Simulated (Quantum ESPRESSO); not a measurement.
Field gradients of LiBeH3 from PBE PAW (JTH datasets; density from pw.x of a modified build of Quantum ESPRESSO, gradients reconstructed from it by a script), 30 Ha, k-mesh 6×6×5 through Γ:

```yaml
crystal:
  lattice:
    - [4.56923, -1.94931, 0.00000]
    - [4.56923, 1.94931, 0.00000]
    - [-0.87922, 0.00000, 5.06464]
  atoms:
    - { symbol: Li, position: [0.19268, 0.05832, 0.36755] }
    - { symbol: Li, position: [0.94168, 0.80732, 0.63245] }
    - { symbol: Be, position: [0.34695, 0.09731, 0.84965] }
    - { symbol: Be, position: [0.90269, 0.65305, 0.15035] }
    - { symbol: H, position: [0.14012, 0.01288, 0.72355] }
    - { symbol: H, position: [0.98712, 0.85988, 0.27645] }
    - { symbol: H, position: [0.38636, 0.25813, 0.67746] }
    - { symbol: H, position: [0.74187, 0.61364, 0.32254] }
    - { symbol: H, position: [0.25460, 0.27006, 0.11194] }
    - { symbol: H, position: [0.72994, 0.74540, 0.88806] }
```
The cell was made here from a computed Materials Project entry: H7 and its equivalents moved by 0.04 Å along (-0.10, -0.40, 0.91), space group kept. The parent is LiBeH3 in C2; whether this form has been observed was not checked. Stability against distortions was not tested.

Vzz is the sum of three terms, each taken along its main axis: the smooth valence density, the ions (nucleus and frozen core) with the augmentation charges of all other spheres, and the all-electron minus smooth density in the atom's own sphere. The split hangs on the datasets.  Cores are frozen. Against all-electron runs on small test molecules, this scheme's |Vzz| missed by −3 to +1 % on H. Be had no test against all-electron runs.

| site | smooth valence density | ions and other spheres | own sphere | Vzz (a.u.) |
|---|---|---|---|---|
| Be (atoms 3, 4) | 0.024 | 0.011 | [?] | [?] |
| H1 (atoms 5, 6) | -0.235 | 0.354 | [?] | [?] |
| H2 (atoms 7, 8) | -0.137 | 0.227 | [?] | [?] |
| H3 (atoms 9, 10) | -0.212 | 0.327 | [?] | [?] |

Some entries are withheld; supply them.


- Be (atoms 3, 4), own sphere: 0.014
- Be (atoms 3, 4), Vzz (a.u.): 0.049
- H1 (atoms 5, 6), own sphere: 0.000
- H1 (atoms 5, 6), Vzz (a.u.): 0.119
- H2 (atoms 7, 8), own sphere: 0.000
- H2 (atoms 7, 8), Vzz (a.u.): 0.089
- H3 (atoms 9, 10), own sphere: 0.000
- H3 (atoms 9, 10), Vzz (a.u.): 0.115
